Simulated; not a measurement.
## Computed properties of CoO

CoO:
```yaml
crystal:
  lattice:
    - [1.49761, 0.86464, 4.86788]
    - [-1.49761, 0.86464, 4.86788]
    - [0.00000, -1.72929, 4.86788]
  atoms:
    - { symbol: Co, position: [0.00000, 0.00000, 0.00000] }
    - { symbol: O, position: [0.75000, 0.75000, 0.75000] }
    - { symbol: Co, position: [0.50000, 0.50000, 0.50000] }
    - { symbol: O, position: [0.25000, 0.25000, 0.25000] }
```
The run is spin-polarised; directions of the spins, atom by atom: ↑ 0 ↓ 0.

Space group R-3m (No. 166), nearly rock salt; conventional cell a = 2.995 Å, b = 2.995 Å, c = 7.302 Å, α = 90.00°, β = 90.00°, γ = 120.00°.

Method: r²SCAN (plane waves, PAW). Structure relaxed to zero pressure with the same functional. Other levels are named where they apply.

Cell and energy:

```yaml
volume_per_atom: 9.46 Å³
density: 6.58 g/cm³
Formation energy from the elements (no fitted shifts): -1.05 eV/atom
```

Electronic structure:

```yaml
band_gap: 0.86 eV (indirect)
valence_band_maximum: at F
conduction_band_minimum: at T
smallest_direct_gap_on_the_standard_path: 1.41 eV
electron_effective_mass: 1.3, 1.3, 2.8 mₑ (principal values)
hole_effective_mass: 3.2, 5.3, 9.5 mₑ (principal values)
```

Magnetism:

```yaml
magnetic_order: antiferromagnetic
net_moment: 0.00 μB per atom
```

Mechanics:

```yaml
Bulk modulus (Birch–Murnaghan fit): 198 GPa
Pressure derivative B′: 4.3
```

Charges:

```yaml
bader_charges: Co +1.32, O -1.32 e
```

The cell lies within 0.08 Å of space group Fm-3m (rock salt), so the lower symmetry may be a remainder of the relaxation or due to the spin order. Symmetry was held in the r²SCAN relaxation, as lowered by the spin order. The final state is antiferromagnetic, chosen from 5 collinear starts compared on coarse meshes (ties went to the first, and starts can fall back to one state), not a proven ground state. Textbook magnetic order: antiferromagnetic. Other orbital occupations within this spin state were not tried. No Hubbard U is applied. Point labels and valley counts follow the cell and symmetry of the run, lower than the named group. The references are the lowest solids computed at this level, not always the standard phases (solids in place of the gases).

Potentials: the earlier of the program's two PAW sets. The files were generated under PBE; for other functionals the program regenerates the frozen cores, and for LDA and PBEsol the local potential too.
